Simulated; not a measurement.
One crystal and one scan (energy over volume and axial ratio) at two levels, PBE (plane waves to 420 eV, PAW, scalar-relativistic) and PBEsol (plane waves to 420 eV, PAW, scalar-relativistic), each from its own relaxed cell and on its own mesh.

The crystal is TiH$_{2}$ (space group I4/mmm); volume and axial ratio are varied about the relaxed values (subscript 0).

E stands for the smeared free energy. This is one of several known forms of TiH2; the measured ambient cells at hand have space group No. 225. TiH2 is run without spin polarisation. TiH2 was relaxed with its symmetry unable to fall. With partly filled bands, the response to shear is sensitive to the k mesh, so small differences along c/a are uncertain. Both scans cover V/V₀ from 0.960 to 1.040 and (c/a)/(c/a)₀ from 0.960 to 1.040.

```tsv
quantity	run 1	run 2
Lattice constant a (Å)	3.174	3.199
Lattice constant c (Å)	4.147	4.218
Relaxed volume (Å³/atom)	6.96	7.19
Modulus against c/a change at fixed volume, (3/4V)·∂²E/∂(ln c/a)² (fit, atoms clamped) (GPa)	27	24
```

### Question
Which run is which level?

### Answer
Run 2 is PBE, run 1 is PBEsol. PBE gives the higher value for: lattice constant a; lattice constant c; relaxed volume. PBE gives the lower value for: modulus against c/a change at fixed volume.

(A scan under strain: stresses follow from slopes of the energy per volume, elastic moduli from its curvatures.)
